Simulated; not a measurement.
## Property card for B6P

B6P:
```cif
data_B12P2
_chemical_formula_sum 'B12 P2'
_space_group_name_H-M_alt 'P 1'
_space_group_IT_number 1
_cell_length_a 5.24078
_cell_length_b 5.24078
_cell_length_c 5.24078
_cell_angle_alpha 69.573
_cell_angle_beta 69.573
_cell_angle_gamma 69.573
loop_
_space_group_symop_operation_xyz
  'x, y, z'
loop_
_atom_site_label
_atom_site_type_symbol
_atom_site_fract_x
_atom_site_fract_y
_atom_site_fract_z
_atom_site_occupancy
B1 B 0.18390 0.71752 0.18390 1
B2 B 0.81610 0.28248 0.81610 1
B3 B 0.18390 0.18390 0.71752 1
B4 B 0.81610 0.81610 0.28248 1
B5 B 0.71752 0.18390 0.18390 1
B6 B 0.28248 0.81610 0.81610 1
B7 B 0.01279 0.32656 0.01279 1
B8 B 0.98721 0.67344 0.98721 1
B9 B 0.01279 0.01279 0.32656 1
B10 B 0.98721 0.98721 0.67344 1
B11 B 0.32656 0.01279 0.01279 1
B12 B 0.67344 0.98721 0.98721 1
P1 P 0.40513 0.40513 0.40513 1
P2 P 0.59487 0.59487 0.59487 1
```

Space group R-3m (No. 166); conventional cell a = b = 5.980 Å, c = 11.828 Å, α = β = 90.00°, γ = 120.00°.

Method: r²SCAN in a plane-wave PAW code. Structure relaxed to zero pressure with the same functional. Other levels are named where they apply.

**Cell and energy**

Volume per atom: 8.72 Å³
Density: 2.61 g/cm³
Formation energy from the elements (no fitted shifts): -0.33 eV/atom

**Electronic structure**

Band gap: 2.67 eV (indirect)
Valence-band maximum: at T
Conduction-band minimum: at L (3 equivalent valleys)
Smallest direct gap on the standard path: 2.74 eV
Electron effective mass: 0.18, 0.52, 1.0 mₑ (principal values)
Hole effective mass: 0.32, 1.0, 1.0 mₑ (principal values)
HSE06 gap on the r²SCAN cell: 3.22 eV

**Mechanics**

Bulk modulus (Birch–Murnaghan fit): 206 GPa
Pressure derivative B′: 3.7

**Charges**

- Bader charges = B +0.13, P -0.79 e

The first step of the workflow began from a Materials Project structure, measured or hypothetical; the Crystallography Open Database copy checked does not list it. Its standing as an ambient phase is unchecked. The r²SCAN relaxation kept the symmetry of its start; its stability against distortions is not shown here. The references are the lowest solids computed at this level, not always the standard phases.

Potentials: the later of the program's two PAW sets.
